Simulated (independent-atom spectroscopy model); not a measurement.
Data sheet for V₂Se₉ from an independent-atom model

Density 4.718 g/cm³ (from a DFT-relaxed cell); formula mass 813 g/mol; mass fractions V 12.5 %, Se 87.5 %.

**Core-loss edges.** Simulated for a thin specimen: atoms × partial cross section (first Born approximation, Dirac-Hartree-Slater continuum), single scattering, no white lines or giant resonances. Listed are K, p, d and f edges from 35 to 3200 eV; where a pair is split by more than 0.35 of the window only the lower edge is given, and overlap of windows is ignored.

Conditions: 80 keV beam, collection semi-angle 50 mrad, window 100 eV.

```
edge (eV)  assignment  relative intensity  cross section (b)
       37      V M2,3                12.3             146000
       55     Se M4,5               100.0             263000
      161     Se M2,3                 7.9              20900
      512      V L2,3                0.95              11300
     1434       Se L3                0.28                725
```

**X-ray optical constants.** With n = 1 − δ + iβ, δ and β are computed by summing Henke factors over the formula unit; they are rough near edges. The attenuation length counts photoabsorption alone, and no critical angle is given where β exceeds 0.3 δ.

```csv
hν (eV),δ,β,attenuation length (μm),critical angle (°)
91.84,1.060e-02,1.602e-02,0.0670,–
97.9,9.279e-03,1.641e-02,0.0614,–
183.3,7.564e-03,1.053e-02,0.0511,–
242,6.581e-03,6.199e-03,0.0658,–
392.4,3.541e-03,1.837e-03,0.137,–
1930,2.054e-04,7.703e-05,0.664,–
2740,1.118e-04,2.242e-05,1.61,0.857
6403.8,2.038e-05,1.306e-06,11.8,0.366
6930.3,1.739e-05,9.751e-07,14.6,0.338
17479.3,2.777e-06,1.719e-07,32.8,0.135
```

The total electron density is 1.23 per Å³.

**Photoelectron survey.** Peak areas are calculated for a homogeneous solid (computed cross sections, dipole angular factors, TPP-2M paths, tabulated binding energies of the elements, no chemical shifts). The TPP-2M gap parameter is set to 0, which shortens the paths if the solid is an insulator. Listed are full shells bound by more than 14 eV, with kinetic energy above 150 eV and area above 1 % of the strongest (a doublet is listed only if both partners pass the cuts on binding and kinetic energy, and then whole if its stronger partner passes 1 %); Auger lines and the 2s levels of N, O and F are left out, and shallow levels are bands in real solids.

Conditions: photon energy 1253.6 eV, 54.7° between source and analyser.

Peaks as binding energy (eV) (assignment, relative intensity): 37.2 (V 3p, 8.6), 54.6 (Se 3d5/2, 58.5), 55.5 (Se 3d3/2, 40.1), 66.3 (V 3s, 4.1), 160.7 (Se 3p3/2, 100.0), 166.5 (Se 3p1/2, 51.3), 229.6 (Se 3s, 42.7), 512.1 (V 2p3/2, 38.3), 519.8 (V 2p1/2, 19.6), 626.7 (V 2s, 16.6).

**Electron mean free paths.** Calculated: TPP-2M for λ, Dirac partial waves of free atoms for elastic scattering, and the effective attenuation length L = λ(1 − 0.738 ω), ω being the single-scattering albedo. The TPP-2M gap parameter is set to 0, which shortens the paths if the solid is an insulator. Both formulas are extrapolated above 2 keV.

TPP-2M valence count per formula unit: 64; free-electron plasmon energy 17.6 eV.

```csv
energy (eV),inelastic λ (nm),elastic (nm),transport (nm),albedo,attenuation length (nm)
273,0.853,0.703,1.96,0.304,0.662
300,0.906,0.733,2.08,0.304,0.703
500,1.28,0.939,3.28,0.281,1.01
1400,2.77,1.65,11.2,0.198,2.36
2000,3.67,2.03,18.2,0.168,3.22
5310,8.17,3.75,77.0,0.096,7.59
8000,11.5,4.97,146,0.073,10.9
10000,13.9,5.79,208,0.063,13.3
```
